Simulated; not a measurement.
SiO$_{2}$ (rutile, P4_2/mnm) under volume change, DFT-r²SCAN with PAW potentials, shape and atoms relaxed at each volume.

```csv
V (Å³/atom),E − E(relaxed) (meV/atom),P (GPa),gap on the k-mesh (eV)
7.090,72.0,36.02,7.85
7.324,30.1,21.90,7.57
7.557,7.1,9.98,7.02
7.791,0.0,0.00,6.51
8.025,6.2,-8.23,6.06
8.259,23.2,-14.85,5.66
8.492,48.8,-19.94,5.33
```

**Question.** What does a third-order Birch–Murnaghan fit give for V₀, B₀ and B′?

**Answer.** V₀ = 7.79 Å³/atom, B₀ = 296 GPa, B′ = 5.5.

**Question.** How does the gap respond to pressure, going by a straight-line fit of the gap against ln V over all seven volumes?

**Answer.** The fit gives dE_g/d ln V ≈ -14.7 eV, so with B₀ as the stiffness dE_g/dP ≈ −(dE_g/d ln V)/B₀ ≈ 50 meV/GPa (for the gap sampled on this mesh). This is an average: the slope right around equilibrium is somewhat steeper, and the gap rises more slowly at the strongest compression.

This is a known high-pressure phase of the composition, computed here at zero temperature. Symmetry was held in the r²SCAN relaxation; its stability against distortions is not shown here.

Potentials: the later of the program's two PAW sets.
